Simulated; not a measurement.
Ga₂O₃:
```cif
data_Ga12O18
_chemical_formula_sum 'Ga12 O18'
_space_group_name_H-M_alt 'R-3c :H'
_space_group_IT_number 167
_space_group_name_Hall '-R 3 2"c'
_cell_length_a 5.05796
_cell_length_b 5.05796
_cell_length_c 13.62393
_cell_angle_alpha 90.000
_cell_angle_beta 90.000
_cell_angle_gamma 120.000
loop_
_atom_site_label
_atom_site_type_symbol
_atom_site_symmetry_multiplicity
_atom_site_Wyckoff_symbol
_atom_site_fract_x
_atom_site_fract_y
_atom_site_fract_z
_atom_site_occupancy
Ga1 Ga 12 c 0.00000 0.00000 0.14416 1
O1 O 18 e 0.30310 0.30310 0.75000 1
```
(The calculation used a cell of 10 atoms; values per cell refer to that cell.)

Relaxed at zero pressure with plane-wave PAW PBE.

The volume is lowered by 3 % and shape and atoms relax at that volume. What pressure results, and how do the axes share the change?

6.5 GPa; a -0.9 %, b -0.9 %, c -1.2 %; the energy rises by 6 meV/atom.

The gap sampled on the k-mesh is 2.41 eV before. And after?

2.72 eV.

Give the new structure.


Space group R-3c, hexagonal axes (No. 167); a = b = 5.012 Å, c = 13.457 Å, α = β = 90.00°, γ = 120.00°

```
atom  site  symmetry       x       y       z
----  ----  --------  ------  ------  ------
Ga     12c        3.  0.0000  0.0000  0.1440
O      18e        .2  0.3031  0.3031  0.7500
```

The phase is kept; no other phase was compared at this pressure.

Symmetry was held in the PBE relaxation. Spin–orbit coupling is left out wherever it is not named.

Potentials: the earlier of the program's two PAW sets.
